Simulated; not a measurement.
According to plane-wave PAW PBE, BiTeBr in the trigonal phase (P3m1; Bi on 1a, Te on 1b, Br on 1c) relaxes to a = 4.348 Å, c = 7.207 Å. Bi has 6 nearest neighbours from 3.05 Å (octahedral); Te has 3 nearest neighbours from 3.05 Å (trigonal pyramidal); Br has 3 nearest neighbours from 3.12 Å (trigonal pyramidal). Against the elements it lies at -0.51 eV/atom, with no fitted shifts.

It is gapped at this level: 1.34 eV (indirect). The valence maximum lies on the H–A line, 84 % of the way from H and the conduction minimum at A.

The workflow started from a Materials Project entry (that database holds measured and hypothetical structures alike); the Crystallography Open Database copy checked does not list it. With Te and Br taken as one species the cell has the higher symmetry P-3m1, so it may be an ordered model of a mixed-site phase. Whether it is the stable phase at ambient conditions was not checked. The cell was relaxed with PBE under the symmetry of its start; its stability against distortions is not shown here. A crystal of weakly bound layers computed without a dispersion correction: the cell and the soft elastic constants depend strongly on that. The references are the lowest solids computed at this level, not always the standard phases. Spin–orbit coupling is left out wherever it is not named.

Potentials: the later of the program's two PAW sets.
